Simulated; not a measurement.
# delafossite-structured CmAuO2

Level of theory: DFT, PBE+U (U_eff = 4 eV on Cm 5f), scalar-relativistic, collinear spin; plane waves to 420 eV with PAW datasets, 8×8×8 k-mesh, Gaussian smearing of 0.05 eV. The datasets are the program's generated set soft_2.

```yaml
crystal:
  lattice:
    - [2.01655, 1.16426, 6.21576]
    - [-2.01655, 1.16426, 6.21576]
    - [0.00000, -2.32851, 6.21576]
  atoms:
    - { symbol: Au, position: [0.00000, 0.00000, 0.00000] }
    - { symbol: Cm, position: [0.50000, 0.50000, 0.50000] }
    - { symbol: O, position: [0.11208, 0.11208, 0.11208] }
    - { symbol: O, position: [0.88792, 0.88792, 0.88792] }
```

The start was a prototype's sites filled with these elements, not a measured cell.

Magnetic state: ferromagnetic, site spin moments Cm 6.60 μB.

At this volume the pressure is -11.2 GPa, so the search was stopped short, and this level's equilibrium lies at a smaller volume.

Path: Γ–T–H2 | H0–L–Γ–S0 | S2–F–Γ, with Γ = (0.000, 0.000, 0.000), T = (0.500, 0.500, 0.500), H2 = (0.810, 0.190, 0.500), H0 = (0.500, -0.190, 0.190), L = (0.500, 0.000, 0.000), S0 = (0.345, -0.345, 0.000), S2 = (0.655, 0.000, 0.345), F = (0.500, 0.000, 0.500) in reciprocal vectors of the calculation's cell.

Q: Is it a metal or an insulator, and if it has a gap, where are the band edges on this path?

A: An insulator with a gap of 1.79 eV on the path, the valence band topping at T and the conduction band bottoming at Γ; the smallest direct gap is 2.34 eV.

Bands as a text map, energy in eV from the Fermi level (dashes), each leg drawn with the same width, + spin up, o spin down, # both:
```
  5.57 | oo ooooooo  ++++#+++####oo oo   o+++#+++ ooo    ooooo 
  5.14 |o+++      o##oooo +o#++++++####o##ooo#oooo        ###+o
  4.71 |#ooo######+  #ooo#o         ooo#ooo   oooooo ++++o ooo#
  4.29 |  o      oooo +++o##+++++++ooo   ooo##++++++#oooo##oo  
  3.86 |++ oo    +++#####+  ooooooo#++++++++ooooo####ooooo ++++
  3.43 |############+######o#+###############++##oooo###+++####
  3.00 |oooo#####ooooo##############ooooooo#o##############oooo
  2.57 |ooooooooo#+++###oooooooooooooooooooo oooo##o++++   oooo
  2.14 |       oo#o#o   ++#oo    o#        ###+++   oooo###    
  1.71 |    ooo +          ++#oo#+ #o     #                #o  
  1.29 |ooo#++++              ++    +#ooo#                  +oo
  0.86 |+++                           +++                    ++
  0.43 |                                                       
  0.00 |-------------------------------------------------------
 -0.43 |                                                       
 -0.86 |     +++++                                             
 -1.29 |   +#oooo#################+        +############       
 -1.71 | +#o      o########ooooo##o##+   +#########o#########+ 
 -2.14 |##         #              #  #####+#       +######+ +##
 -2.57 |##+     ###############################################
 -3.00 |##########################################o############
 -3.43 |#########+################o######################  ####
 -3.86 |   oo+#o##### oo##o ++++++#o       o###          ##o   
 -4.29 |    ########o########ooooo##+     +#################   
 -4.71 |####++++++#########++####+######### +############o o###
 -5.14 |+++++++++++++++++++++++++++++++++++++++++++++++++++++++
 -5.57 |+++++###############oooooo     +     ######o  ++    +++
 -6.00 | oo##+++++++++++++++++++++##oo   o###+++++++########oo 
        Γ      T      HH       L       Γ       SS      F      Γ
```

Within 0.6 eV of the edges the projected states are 51 % O 2p at the top of the valence band and 34 % Cm 7s at the bottom of the conduction band. The conduction edge mixes several shells, so no single label fits the gap.

Spin–orbit coupling, which matters for such heavy elements, is left out. The run wasn't fully tested for a lower electronic state. Site moments are of spin, integrated over atomic spheres. The moments were started parallel, and the real magnetic order may be another.

Cost: the run behind this (4 atoms in its input, 2 SCF iterations) took 76 s on 2 threads (processor not recorded). The program was a development build.
